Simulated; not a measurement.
# BaTe and its competing phases

These are results of DFT PBE, scalar-relativistic, plane waves, PAW, not measurements. All cells share a 420 eV cutoff and Γ-centred k meshes spaced at most about 0.3 Å⁻¹ (2π included). No spin polarisation.

The zero of energy is the elements' standard structures at the same level; no fitted shifts are applied.

These are static total energies at zero pressure. Spin–orbit coupling, which can matter for Te, is left out. The reference form of Te is held partly by dispersion forces, which this level lacks.

The competitors are the elements and 3 reference phases of this chemical system (from databases or known types: BaTe, BaTe2, BaTe3), relaxed at the same level; other known phases may be missing.

The candidate was reached from: close-packed anion layers stacked AB.

```cif
data_structure
_symmetry_space_group_name_H-M 'P6_3/mmc'
_symmetry_Int_Tables_number 194
_cell_length_a 4.8978
_cell_length_b 4.8978
_cell_length_c 8.5899
_cell_angle_alpha 90.000
_cell_angle_beta 90.000
_cell_angle_gamma 120.000
_cell_volume 178.46
loop_
_atom_site_label
_atom_site_type_symbol
_atom_site_symmetry_multiplicity
_atom_site_Wyckoff_symbol
_atom_site_fract_x
_atom_site_fract_y
_atom_site_fract_z
_atom_site_occupancy
Ba1 Ba 2 a 0.00000 0.00000 0.00000 1
Te1 Te 2 d 0.33333 0.66667 0.75000 1
```

Q: Where does it stand against these competitors?

A: Not the lowest form: another structure of the same formula lies lower. Its formation energy is -1.747 eV/atom. The lowest competing phase at this composition is this:

| phase | space group | source | share of atoms | ΔE_f (eV/atom) |
| --- | --- | --- | --- | --- |
| BaTe | Fm-3m (No. 225) | COD | 1.0000 | -1.820 |

The candidate lies 73 meV/atom above this phase. The candidate matches no cell in the subsets of the Crystallography Open Database and the Materials Project at hand. It is metastable at best. Checks: no imaginary mode on a 2×2×1 q mesh. It has the nickel arsenide type.
